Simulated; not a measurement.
# CsCl-type RaS

Computed with an electronic-structure code (plane waves, PAW, 600 eV cutoff): r²SCAN, scalar-relativistic, no spin polarisation, Γ-centred 6×6×6 mesh, 0.05 eV Gaussian smearing; PAW files: the program's generated set soft_2.

```cif
data_structure
_symmetry_space_group_name_H-M 'Pm-3m'
_symmetry_Int_Tables_number 221
_cell_length_a 3.9406
_cell_length_b 3.9406
_cell_length_c 3.9406
_cell_angle_alpha 90.000
_cell_angle_beta 90.000
_cell_angle_gamma 90.000
_cell_volume 61.19
loop_
_atom_site_label
_atom_site_type_symbol
_atom_site_symmetry_multiplicity
_atom_site_Wyckoff_symbol
_atom_site_fract_x
_atom_site_fract_y
_atom_site_fract_z
_atom_site_occupancy
Ra1 Ra 1 a 0.00000 0.00000 0.00000 1
S1 S 1 b 0.50000 0.50000 0.50000 1
```

This is a trial structure: the heavier alkaline earths' oxides and chalcogenides take the rock-salt structure.

The cell above was scaled in volume, its shape and atoms being fixed by the lattice's symmetry. Energies are counted from the cell above.

The cell is relaxed to zero pressure at this level.

```json
{"V (Å³/atom)": "29.372", "ΔE (meV/atom)": "7.42", "P from the stress (GPa)": "2.03"}
{"V (Å³/atom)": "29.984", "ΔE (meV/atom)": "1.76", "P from the stress (GPa)": "0.95"}
{"V (Å³/atom)": "30.596", "ΔE (meV/atom)": "0.00", "P from the stress (GPa)": "-0.01"}
{"V (Å³/atom)": "31.208", "ΔE (meV/atom)": "1.74", "P from the stress (GPa)": "-0.88"}
{"V (Å³/atom)": "31.820", "ΔE (meV/atom)": "6.63", "P from the stress (GPa)": "-1.66"}
{"V (Å³/atom)": "32.738", "ΔE (meV/atom)": "19.16", "P from the stress (GPa)": "-2.68"}
```

Q: Do the energies and the pressures agree? Compare −ΔE/ΔV between neighbouring points (1 meV/Å³ = 0.1602 GPa) with the mean of their pressures.

A: 
```json
{"interval (Å³/atom)": "29.37 to 29.98", "−ΔE/ΔV (GPa)": "1.5", "mean P (GPa)": "1.5"}
{"interval (Å³/atom)": "29.98 to 30.60", "−ΔE/ΔV (GPa)": "0.5", "mean P (GPa)": "0.5"}
{"interval (Å³/atom)": "30.60 to 31.21", "−ΔE/ΔV (GPa)": "-0.5", "mean P (GPa)": "-0.4"}
{"interval (Å³/atom)": "31.21 to 31.82", "−ΔE/ΔV (GPa)": "-1.3", "mean P (GPa)": "-1.3"}
{"interval (Å³/atom)": "31.82 to 32.74", "−ΔE/ΔV (GPa)": "-2.2", "mean P (GPa)": "-2.2"}
```
They differ by 0.01 GPa at most.

Q: What do the two routes give for V0, B0 and B0′?

A: A third-order Birch–Murnaghan fit of the energies: V0 = 30.59 Å³/atom, B0 = 46 GPa, B0′ = 4.4. A polynomial of P in ln V, with B = −dP/d ln V at P = 0: V0 = 30.59 Å³/atom, B0 = 46 GPa, B0′ = 4.4.

B0·V0 = 45.8 GPa × 30.59 Å³ = 8.75 eV/atom sets the scale: near the minimum ΔE ≈ ½ B0 V0 x², with x = V/V0 − 1, and a pressure of 0.5 GPa squeezes the volume by about 1 %. At the ends of the curve: x = −4.0 % predicts 6.9 meV/atom and the run gives 7.4; x = +7.0 % predicts 21.6 meV/atom and the run gives 19.2. The curve is steeper than the parabola on the compressed side and flatter on the expanded side: the bulk modulus rises with pressure.

No spin–orbit coupling, a notable omission for heavy elements.

Time and hardware: 6 of the runs behind this (r2SCAN single point; inputs of 2 atoms) took 12 to 34 s of wall time each (median 14 s), on 2 threads (processor not recorded). The program was a development build.
